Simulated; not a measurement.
The relaxed structure here is a generated cell of Mg2Ge: the first start was made by a random draw of sites in a space group, and the end was not matched to a known phase here, so it may be hypothetical.

The end point of a relaxation of Mg₂Ge. Space group Pm-3m (No. 221). Calculation: PBEsol (plane waves to 420 eV, PAW, scalar-relativistic).

Space group Pm-3m (No. 221); a = 6.4061 Å, b = 6.4061 Å, c = 6.4061 Å, α = 90.00°, β = 90.00°, γ = 90.00°

| atom | site | symmetry | x | y | z |
|---|---|---|---|---|---|
| Ge | 3c | 4/mm.m | 0.0000 | 0.5000 | 0.5000 |
| Mg | 6e | 4m.m | 0.0000 | 0.0000 | 0.3084 |

```json
{
  "volume_per_atom": "29.21 Å³",
  "band_gap": "zero (metallic)",
  "Density of states at the Fermi level": "about 0.69 states/eV/atom (0.05 eV Fermi–Dirac broadening, 8×8×8 k-mesh)",
  "shortest_distances": "Mg–Mg 2.45 Å; Ge–Mg 3.43 Å",
  "k-mesh": "8×8×8"
}
```

Band energies at high-symmetry points (eV from the Fermi level; labels of this space group; no spin-orbit coupling), from −5 eV up to 1.4 eV:

```
point                                                                   energies
-----  -------------------------------------------------------------------------
Γ      -4.93 -2.92 -2.92 -2.92 -1.29 -1.29 -0.84 -0.84 -0.84 0.24 0.44 0.44 0.44
X            -2.64 -2.36 -2.36 -2.29 -1.84 -1.84 -1.31 -0.20 0.39 0.39 0.70 0.70
M            -3.34 -3.34 -2.46 -1.60 -1.60 -1.46 -0.95 -0.03 0.35 0.92 0.92 1.24
R           -4.22 -4.22 -4.22 -1.62 0.46 0.46 0.46 1.25 1.25 1.25 1.34 1.34 1.34
```

No spin polarisation in the result.

The run could not lose the symmetry of its start: the end is stationary, and may be a saddle point rather than a minimum.
